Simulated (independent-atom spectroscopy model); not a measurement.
Sr₂Si: calculated X-ray and electron spectroscopy data

Density 3.375 g/cm³ (from a cell in the Crystallography Open Database); formula mass 203 g/mol; mass fractions Sr 86.2 %, Si 13.8 %.

**Photoelectron survey.** Simulated without chemical shifts from Dirac-Slater cross sections, dipole angular factors and TPP-2M paths; analyser transmission is flat. The TPP-2M gap parameter is set to 0, which shortens the paths if the solid is an insulator. At this photon energy non-dipole terms are ignored and TPP-2M is extrapolated. Listed are full shells bound by more than 14 eV, with kinetic energy above 150 eV and area above 1 % of the strongest (a doublet is listed only if both partners pass the cuts on binding and kinetic energy, and then whole if its stronger partner passes 1 %); Auger lines and the 2s levels of N, O and F are left out, and shallow levels are bands in real solids.

Conditions: photon energy 2984.3 eV, 60° between source and analyser.

| binding energy (eV) | assignment | relative intensity |
| --- | --- | --- |
| 20.1 | Sr 4p3/2 | 3.2 |
| 21.6 | Sr 4p1/2 | 1.7 |
| 38.9 | Sr 4s | 2.5 |
| 134.2 | Sr 3d5/2 | 8.3 |
| 136.0 | Sr 3d3/2 | 5.8 |
| 149.7 | Si 2s | 2.8 |
| 270.0 | Sr 3p3/2 | 25.9 |
| 280.3 | Sr 3p1/2 | 13.8 |
| 358.7 | Sr 3s | 15.5 |
| 1839.0 | Si 1s | 24.0 |
| 1940.0 | Sr 2p3/2 | 100.0 |
| 2007.0 | Sr 2p1/2 | 50.5 |
| 2216.0 | Sr 2s | 30.5 |

**X-ray fluorescence.** Simulated primary fluorescence of a thick homogeneous sample (Sherman equation, xraylib cascade cross sections); no secondary enhancement or detector response. Only a fixed set of main lines is modelled (Kα, Kβ; from Sc Lℓ, Lη, Lα, Lβ1-4,6,15, Lγ1-3; from Gd Mα and Mβ, which are rough), and Siegbahn partners within 80 eV are merged at their weighted mean. Lines under 1 keV or 0.3 % are left out.

Conditions: 17.479 keV photons, incidence 45°, take-off 45° from the surface.

```
energy (keV)  assignment  relative intensity  depth (μm)
       1.806    Sr Lα1,2                0.41         2.4
      14.142    Sr Kα1,2               100.0          21
      15.832    Sr Kβ1,3                16.8          22
      16.085      Sr Kβ2                 2.2          22
```

The depth is the 1/e sampling depth of each line in this geometry.

**Electron-excited X-ray lines.** Calculated thin-foil intensities (RBEB ionisation, xraylib yields and rates) for an ideal detector. Only a fixed set of main lines is modelled (Kα, Kβ; from Sc Lℓ, Lη, Lα, Lβ1-4,6,15, Lγ1-3; from Gd Mα and Mβ, which are rough), and Siegbahn partners within 80 eV are merged at their weighted mean. Lines under 0.5 % are left out.

Conditions: 60 keV beam, spectrum up to 20 keV.

```
energy (keV)  assignment  relative intensity
       1.582       Sr Lℓ                 4.0
       1.649       Sr Lη                 1.5
       1.740    Si Kα1,2                41.6
       1.806    Sr Lα1,2               100.0
       1.836    Si Kβ1,3                 1.2
       1.872      Sr Lβ1                42.8
       1.902      Sr Lβ6                0.59
       1.943    Sr Lβ3,4                 5.9
       2.196    Sr Lγ2,3                0.75
      14.142    Sr Kα1,2                36.5
      15.832    Sr Kβ1,3                 5.8
      16.085      Sr Kβ2                0.74
```

**Core-loss edges.** Simulated for a thin specimen: atoms × partial cross section (first Born approximation, Dirac-Hartree-Slater continuum), single scattering, no white lines or giant resonances. Listed are K, p, d and f edges from 35 to 3200 eV; where a pair is split by more than 0.35 of the window only the lower edge is given, and overlap of windows is ignored.

Conditions: 200 keV beam, collection semi-angle 20 mrad, window 50 eV.

| edge (eV) | assignment | relative intensity | cross section (b) |
| --- | --- | --- | --- |
| 99 | Si L2,3 | 100.0 | 60800 |
| 134 | Sr M4,5 | 82.5 | 25100 |
| 270 | Sr M2,3 | 10.9 | 3320 |
| 1839 | Si K | 0.081 | 49.2 |
| 1940 | Sr L3 | 0.32 | 96.2 |
